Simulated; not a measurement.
The start is a database structure of Na2S (Materials Project). The structure is fully relaxed (lattice and positions, P = 0) with PBE (plane waves to 420 eV, PAW, scalar-relativistic). First-step values are on the input's coarse k-mesh.

Input (later rounds restart from its end on a renewed k-mesh):
Input:
```yaml
crystal:
  lattice:
    - [0, 3.249155, 3.249155]
    - [3.249155, 0, 3.249155]
    - [3.249155, 3.249155, 0]
  atoms:
    - { symbol: Na, position: [0.25, 0.25, 0.25] }
    - { symbol: Na, position: [0.75, 0.75, 0.75] }
    - { symbol: S, position: [0, 0, 0] }
basis: { ecutwfc: 420, ecutrho_ratio: 4, xc_grid: 2, fft_grid_basis: typed }
kpoints: { mp_grid: { grid: [6, 6, 6] } }
hamiltonian:
  xc: pbe
  dispersion: none
  pseudopotentials: { kind: paw }
scf: { occupations: { method: fermi_dirac, width: 0.05 } }
relax: { f_tol: 0.01, max_steps: 100, cell: { stress_tol: 0.02 } }
output: { forces: true, stress: true }
```

```json
{
 "outcome": "The space group stays Fm-3m (No. 225) (the run could not lower it); the end is anti-fluorite type, with 3 atoms in the primitive cell",
 "energy_released": "2 meV/atom",
 "Shortest distances (start → end)": "The closest pairs of elements (up to four, under 3.6 Å), start → end: Na–S 2.81 → 2.84 Å; Na–Na 3.25 → 3.28 Å",
 "band_gap_at_the_end": "2.45 eV, direct at Γ (no spin-orbit coupling)",
 "optimiser_moves": "2"
}
```

Final values are on a 9×9×9 k-mesh of the relaxed cell. No spin polarisation in the result.

The run could not lose the symmetry of its start; a randomly shaken copy of 3 atoms returns to this structure.

All atoms sit on sites fixed by symmetry, so only the cell could relax.
